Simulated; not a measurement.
# Fields on a plane of Ni2Ge (space group P6_3/mmc)

```yaml
crystal:
  lattice:
    - [3.97889, 0.00000, 0.00000]
    - [-1.98944, 3.44582, 0.00000]
    - [0.00000, 0.00000, 5.03576]
  atoms:
    - { symbol: Ni, position: [0.66667, 0.33333, 0.25000] }
    - { symbol: Ni, position: [0.33333, 0.66667, 0.75000] }
    - { symbol: Ni, position: [0.00000, 0.00000, 0.00000] }
    - { symbol: Ni, position: [0.00000, 0.00000, 0.50000] }
    - { symbol: Ge, position: [0.66667, 0.33333, 0.75000] }
    - { symbol: Ge, position: [0.33333, 0.66667, 0.25000] }
```

The slice is a (1 -1 0 0) plane (indices of the conventional cell) through the point (0.333, 0.667, 0.250) (fractional), spanned by u = [110] and v = [001] in vectors of this cell: u (3.98 Å) and v (5.04 Å, at 90° to u). It covers one period; positions are fractions (u, v).

Atoms on it: Ni at (0.00, 0.50); Ge at (0.00, 0.00).

Method: r2SCAN (plane waves to 500 eV, PAW, scalar-relativistic). k mesh 14×14×9. Near the nuclei the fields are pseudised (PAW); where an atom keeps semicore shells as valence, they peak there. Ni2Ge is run without spin polarisation. Ni2Ge was relaxed with its symmetry unable to fall. This structure of Ni2Ge comes from the Materials Project and wasn't matched to a measured cell, so whether it has been observed is unchecked.

| v \ u | 0.00 | 0.12 | 0.24 | 0.36 | 0.48 | 0.60 | 0.72 | 0.84 | 0.96 |
|---|---|---|---|---|---|---|---|---|---|
| 0.94 | x | 0.16 | 0.41 | 0.35 | 0.22 | 0.28 | 0.46 | 0.29 | x |
| 0.84 | 0.31 | 0.34 | 0.40 | 0.27 | 0.23 | 0.25 | 0.37 | 0.36 | 0.32 |
| 0.75 | 0.36 | 0.34 | 0.27 | 0.20 | 0.19 | 0.19 | 0.25 | 0.32 | 0.36 |
| 0.66 | 0.20 | 0.18 | 0.22 | 0.30 | 0.28 | 0.29 | 0.27 | 0.17 | 0.20 |
| 0.56 | x | 0.32 | 0.19 | 0.43 | 0.43 | 0.45 | 0.26 | 0.24 | x |
| 0.47 | x | 0.36 | 0.18 | 0.45 | 0.45 | 0.46 | 0.26 | 0.26 | x |
| 0.38 | 0.27 | 0.21 | 0.20 | 0.36 | 0.35 | 0.36 | 0.28 | 0.18 | 0.26 |
| 0.28 | 0.24 | 0.24 | 0.25 | 0.22 | 0.20 | 0.21 | 0.24 | 0.25 | 0.24 |
| 0.19 | 0.35 | 0.37 | 0.36 | 0.24 | 0.21 | 0.22 | 0.31 | 0.38 | 0.35 |
| 0.09 | x | 0.25 | 0.42 | 0.33 | 0.24 | 0.28 | 0.45 | 0.33 | x |
| 0.00 | x | x | 0.41 | 0.35 | 0.19 | 0.26 | 0.47 | 0.24 | x |

Values: electron localisation function (ELF). Points within 0.5 Å of a nucleus are blanked (x), as the pseudised field means little there.

| v \ u | 0.00 | 0.16 | 0.32 | 0.48 | 0.64 | 0.80 | 0.96 |
|---|---|---|---|---|---|---|---|
| 0.88 | x | x | 10.1 | 9.8 | 10.4 | <3.0 | x |
| 0.75 | 6.9 | 9.9 | 11.2 | 9.0 | 10.6 | 10.8 | 7.2 |
| 0.62 | x | x | 10.3 | 8.5 | 10.0 | 6.2 | x |
| 0.50 | x | x | 8.7 | 7.1 | 8.8 | x | x |
| 0.38 | x | x | 10.3 | 8.5 | 10.0 | 6.2 | x |
| 0.25 | 6.9 | 9.9 | 11.2 | 9.0 | 10.6 | 10.8 | 7.2 |
| 0.12 | x | x | 10.1 | 9.8 | 10.4 | <3.0 | x |
| 0.00 | x | x | 8.4 | 9.2 | 9.4 | x | x |

Values: electrostatic potential energy of an electron, from the cell's mean, in eV. Points within 1 Å of a nucleus are blanked (x), as the pseudised field means little there. Values under 3 eV are set to 3. The zero, the cell's mean, hangs on the PAW cores.

* **Density on the Ni–Ge line (2.52 Å) at its midpoint**: 0.33 e/Å³
* **ELF at that point**: 0.36
